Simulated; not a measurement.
# Calculated electric field gradients for NaPS3

The cell is a computed structure from the Materials Project (it need not be an observed phase), taken as it stands.

Space group P2_1/m (No. 11); a = 6.7397, b = 7.8905, c = 9.1326 Å, β = 90.22°.

```csv
site,Wyckoff,site symmetry,x,y,z
Na,4f,1,0.2869,0.5136,0.7093
P5,2e,m,0.7874,0.7500,0.6123
P7,2e,m,0.6770,0.7500,0.9234
S9,4f,1,0.2346,0.0515,0.2283
S13,2e,m,0.3827,0.7500,0.9511
S15,2e,m,0.5498,0.7500,0.4797
S17,2e,m,0.8550,0.7500,0.0964
S19,2e,m,0.0512,0.7500,0.5136
```

One atom of each set is listed.

All values are calculated (DFT, r2SCAN, plane waves and PAW, scalar-relativistic, 500 eV cutoff, Γ-centred 4×4×3 k-points, Fermi–Dirac smearing 0.02 eV), not measured.

V_zz is the principal component of the electric field gradient with the largest magnitude, η = (V_xx − V_yy)/V_zz and C_Q = eQV_zz/h.

Na-23: I = 3/2, Q = 104.0 mb; S-33: I = 3/2, Q = -69.40 mb. Q values from Pyykkö, Mol. Phys. 116, 1328 (2018).

Question: What field gradients does the calculation give at each kind of site?

Answer: 

```csv
site,atoms,first shell,"V_xx, V_yy, V_zz (10²¹ V/m²)",η,C_Q (MHz)
Na,4,"8 S at 2.90–3.69 Å; also 1 P at 3.63 Å, 1 Na at 3.73 Å","-0.27, -0.38, 0.64",0.17,1.61
P5,2,4 S at 2.00–2.14 Å,"0.71, 3.14, -3.85",0.63,–
P7,2,4 S at 1.98–2.18 Å,"1.33, 3.91, -5.24",0.49,–
S9,4,"2 P at 2.14–2.18 Å, angle 86°; also 1 Na at 3.29 Å","4.48, 16.48, -21.0",0.57,35.2
S13,2,1 P at 2.00 Å; also 2 Na at 2.96 Å,"-9.15, -10.67, 19.82",0.08,-33.3
S15,2,1 P at 2.00 Å; also 4 Na at 2.92–3.32 Å,"-8.73, -10.44, 19.16",0.09,-32.2
S17,2,1 P at 1.98 Å; also 2 Na at 2.90 Å,"-7.97, -12.01, 19.98",0.20,-33.5
S19,2,1 P at 2.00 Å; also 2 Na at 3.03 Å,"-8.61, -11.11, 19.72",0.13,-33.1
```

At S13, S15, S17 and S19 V_zz points along its bond to P (within 2°) in each case. At S9 V_zz stands upright on the plane of its two bonds (within 2°).

P has no stable isotope with a ground-state quadrupole moment in the table, so no C_Q is given.

The largest force is 0.3 eV/Å, so the atoms aren't at the calculated equilibrium and relaxing them would move these values.

The run behind this (20 atoms in its input) took 3 min of wall time on one thread of Arm Neoverse V1. Command: `dft run input.yaml --threads 1 --pin off --max-ram 2560MiB --backend cpu --events-out ev --progress --plain --runs-dir out`. The host was shared with other jobs. The program was a development build.
